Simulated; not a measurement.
ZrO$_{2}$ (CdI2 type, P-3m1), plane-wave PAW PBE, all energies at zero smearing, with the estimated change up to a 700 eV cutoff added, with one set of potentials and settings (totals compare only within such a set). Cell of 3 atoms (1 Zr, 2 O): -5323.389 eV.

| element | reference phase | E (eV/atom) |
|---|---|---|
| Zr | P6_3/mmc, 2 atoms in the cell | -4183.8362 |
| O | C2/m, 4 atoms in the cell, spin-polarised | -565.0000 |

Formation energy per atom, worked out: (-5323.389 − 1×(-4183.8362) − 2×(-565.0000))/3 = -3.184 eV/atom (-307 kJ per mol of atoms), at 0 K, without zero-point energy or fitted corrections.

A made-up cell: these elements were put on the sites of a structure type; neither database checked (COD, Materials Project) lists it. It is not the phase usual at ambient conditions (space group No. 14). Symmetry was held in the PBE relaxation; whether a distortion lowers the energy is not shown. The run is not spin-polarised. A crystal of weakly bound layers computed without a dispersion correction: the cell and the soft elastic constants depend strongly on that. The references are the lowest solids computed at this level, not always the standard phases (solids in place of the gases).

Potentials: the later of the program's two PAW sets.
